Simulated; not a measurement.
Input:

Input:
```yaml
crystal:
  lattice:
    - [2.4113176947, 0.0, 0.0]
    - [-1.2056588473, 2.0675865151, 0.0]
    - [0.0, 0.0, 26.0]
  periodic: [true, true, false]
  atoms:
    - { symbol: Cu, position: [0.0, 0.0, 0.5] }
kpoints:
  mp_grid: { grid: [30, 30, 1] }
hamiltonian:
  xc: r2scan
  dispersion: d4
  pseudopotentials: { kind: paw }
scf:
  occupations: { method: gaussian, width: 0.1 }
relax:
  f_tol: 0.005
  max_steps: 150
output:
  eigenvalues: true
  stress: true
  write_potential: true
  volumetric_format: []
```

Output (shortened):

```
WARN output.stress: scf.convergence.dr2_threshold = 1e-7 eV (the SCF's general default) is looser than the 1e-10 eV advised for a printed stress (1e-10 eV for …
Pseudopotential: Cu, paw, valence charge 19
Functional definition: r2SCAN
Crystal: 1 atoms, lattice volume = 129.626 Å³
Basis set: ecut = 500 eV, 3373 PW (Γ), exchange–correlation on 72×72×768 points (64 copies of the dense FFT grid, shifted against one another)
Bands: 14, of which v1, the nominal top of the filled ones, is band 10 counted from 1 (9 counted from 0)
Symmetry: 8 space group operations
Space group: Cmmm (ITA 65), of the structure as read, at distance tolerance 5.1e-5 Å
k-points: 241 of 900
SCF iter   1: F=—  HF=-6630.464591 eV  |F-HF|=—  |Δ(HF+E_count)|=         —  Δρ=1.50e-2  dr2=1.79e-1  dr2_τ=1.82e-3  ethr=1.77e-3  ⟨swp⟩=8.5  Hψ=23853  notcnv=0
preconditioner: auto → LDOS
SCF iter   2: F=—  HF=-6630.727277 eV  |F-HF|=—  |Δ(HF+E_count)|=   2.63e-1  Δρ=4.64e-2  dr2=1.59e0  dr2_τ=6.77e-3  ethr=9.44e-4  ⟨swp⟩=3.8  Hψ=10785  notcnv=0  defer=114  recentre
SCF iter   3: F=—  HF=-6630.447594 eV  |F-HF|=—  |Δ(HF+E_count)|=   2.80e-1  Δρ=5.29e-3  dr2=2.55e-2  dr2_τ=1.50e-4  ethr=9.44e-4  ⟨swp⟩=3.6  Hψ=9565  notcnv=0  defer=109
SCF iter   4: F=—  HF=-6630.442604 eV  |F-HF|=—  |Δ(HF+E_count)|=   4.99e-3  Δρ=7.25e-4  dr2=5.54e-4  dr2_τ=8.27e-6  ethr=1.34e-4  ⟨swp⟩=2.5  Hψ=6955  notcnv=0  defer=109
SCF iter   5: F=—  HF=-6630.442820 eV  |F-HF|=—  |Δ(HF+E_count)|=   2.16e-4  Δρ=1.77e-4  dr2=5.43e-5  dr2_τ=1.00e-6  ethr=2.91e-6  ⟨swp⟩=3.2  Hψ=7097  notcnv=0  defer=109
SCF iter   6: F=—  HF=-6630.442864 eV  |F-HF|=—  |Δ(HF+E_count)|=   4.39e-5  Δρ=1.49e-4  dr2=2.69e-5  dr2_τ=1.29e-7  ethr=2.86e-7  ⟨swp⟩=3.1  Hψ=6597  notcnv=0  defer=111
SCF iter   7: F=—  HF=-6630.442861 eV  |F-HF|=—  |Δ(HF+E_count)|=   3.36e-6  Δρ=2.38e-5  dr2=4.69e-7  dr2_τ=2.68e-9  ethr=1.42e-7  ⟨swp⟩=2.1  Hψ=4274  notcnv=0  defer=111
SCF iter   8: F=-6630.442861 eV  HF=-6630.442861 eV  |F-HF|=1.13e-9  |Δ(HF+E_count)|=   1.00e-7  Δρ=2.01e-6  dr2=3.76e-9  dr2_τ=1.85e-10  ethr=5.26e-10  ⟨swp⟩=19.5  Hψ=32718  notcnv=0
SCF 1 converged in 8 iterations: F = -6630.442861 eV  dr2 = 3.76e-9
  Residual-converged pass: ⟨swp⟩=1.0  Hψ=4339  notcnv=0  max |occ|·‖R‖ = 7.1e-9 eV (tolerance 1.0e-8 eV)  dr2=3.76e-9  dr2_τ=1.85e-10  dr2_onsite=1.39e-9  max |Δocc| = 1.8e-10
relax step   1: F+E_penalty+E_count = -6630.44286081 eV  Δ(F+E_penalty+E_count) = +0.000e0 eV  max|allowed force component| = 0.000e0 eV/Å  Δτ_max = 0.0000 Å  (8 SCF iters, accepted)
Crystal: 1 atoms, lattice volume = 129.626 Å³
iter 1 solved again at ethr=1.97e-11 eV; its pass at ethr=3.10e-3 eV (dr2=3.75e-9 eV) is discarded
SCF iter   1: F=—  HF=-6630.442861 eV  |F-HF|=—  |Δ(HF+E_count)|=         —  Δρ=2.01e-6  dr2=3.76e-9  dr2_τ=1.85e-10  ethr=1.97e-11  ⟨swp⟩=1.3  Hψ=17536  notcnv=0
preconditioner: auto → LDOS
SCF iter   2: F=-6630.442861 eV  HF=-6630.442861 eV  |F-HF|=2.88e-8  |Δ(HF+E_count)|=   8.11e-9  Δρ=5.93e-6  dr2=2.50e-8  dr2_τ=1.22e-10  ethr=1.97e-11  ⟨swp⟩=12.6  Hψ=26298  notcnv=0
SCF 2 converged in 2 iterations: F = -6630.442861 eV  dr2 = 2.50e-8
WARN: The output density's exchange-correlation potential varies sharply where the density is thin …
SCF converged after 2 iterations
Free energy (F): -6630.442861 eV
Harris-Foulkes:  -6630.442861 eV  (|F-HF|=2.88e-8)
Internal energy: -6630.440301 eV  (E = F + TS)
E sigma→0 (E₀):  -6630.441581 eV
Entropy (-TS):   -0.002559 eV (-2.559 meV/atom)
Fermi energy:    -4.906738 eV
--- Per-component energies (eV) ---
  E_band       = -779.952529
  E_kinetic    = 299.827122
  E_local      = -43715.347013  (includes V_loc(G=0)·N_el)
  E_nonlocal   = 397.292160
  E_hartree    = 21423.528377
  E_xc         = -82.382356
  E_vxc        = -122.935861  (∫ρ·V_xc dr)
  E_paw        = -1680.163472  (= ΣΔE_a)
  E_vpaw       = -494.939319  (= ΣTr[D̂ρ^β])
  E_aug_tail   = 0.000147  (compensation charges beyond the density's cutoff)
  E_vtau       = 9.111508  (kinetic-family band-sum trace: ∫τ·v_τ [+ j·A + Jᵃ·Aᵃ] dr)
  E_ewald      = 16727.163310
  E_disp       = -0.057469  (pairwise vdW)
  E_core_change = -0.301108  (= ΣΔE_core)
  E_smearing   = -0.002559  (= −TS)
  E_closure    = 0.000000  (closes the sum)
  Σ components = -6630.442861   (vs F -6630.442861, Δ=0.00e0)
  [band-id]    e_kinetic+e_local+e_nonlocal+2·e_hartree+e_vxc+e_vpaw+e_augmentation_tail+e_vtau = -779.934503   (vs E_band -779.952529, Δ=1.80e-2)
--- Forces (eV/Å), atoms counted from 1 ---
  atom   1  Cu     0.00000000     0.00000000     0.00000000
  max |Σ_I F_I| component: 0.0 eV/Å
--- 2D stress c σ (N/m, compression-positive) ---
       -0.795002       0.000000       0.000000
        0.000000      -0.347035       0.000000
        0.000000       0.000000       0.000000
  P = ½ c Tr σ = -0.5710 N/m
--- Band table (eV; the first three rows and the last of 241) ---
  k-point 0: bands = ["-120.6505", "-76.4868", "-76.4855", "-76.2751", "-11.5698", "-7.4174", "-7.3518", "-7.3257", "-6.0930", "-6.0793", "-4.4048", "-0.1533 (-0.1650°)", "0.2027", "0.6498"]
  k-point 1: bands = ["-120.6502", "-76.4887", "-76.4860", "-76.2748", "-11.5251", "-7.4002", "-7.3459", "-7.3336", "-6.1374", "-6.0965", "-4.3168", "-0.1155 (-0.1271°)", "0.2425", "0.6882"]
  k-point 2: bands = ["-120.6495", "-76.4945", "-76.4875", "-76.2741", "-11.3918", "-7.3792", "-7.3490", "-7.3052", "-6.2848", "-6.1068", "-4.0796", "-0.0021 (-0.0134°)", "0.3619", "0.8034"]
  k-point 240: bands = ["-120.6280", "-76.6219", "-76.5641", "-76.2535", "-8.1862", "-7.6145", "-7.5423", "-6.7757", "-6.4148", "-2.7365", "3.1488", "5.8676 (5.8672°)", "6.3625", "6.7179"]
  ° read free of the cell's end (the report's vacuum.weakly_bound_levels)
--- Relaxed structure (1 steps of the walk, 1 accepted, 0 SCFs on fresh bases) ---
  F+E_penalty+E_count = -6630.44286081 eV   max|allowed force component| = 0.000e0 eV/Å
  cell:  # Å, volume = 129.6258 Å³
    - [2.4113176947, -2.91562705576971e-11, 0.0]
    - [-1.205658847325, 2.067586515114578, 0.0]
    - [0.0, 0.0, 26.0]
  atoms:
    - { symbol: Cu, position: [0.0, 0.0, 0.49999999999999994] }
```

Cost: around 70 core-seconds (rough) on shared cores.

This run is a variant of the relaxed cell: strain +1 % along x, +0 % along y, atoms relaxed.

The layer was typed in or built on a layer type; whether it exists free-standing was not checked. It is flat by the symmetry kept. The strained cell keeps its size and symmetry.

Potentials: the later of the program's two PAW sets.

The program is a plane-wave DFT code.
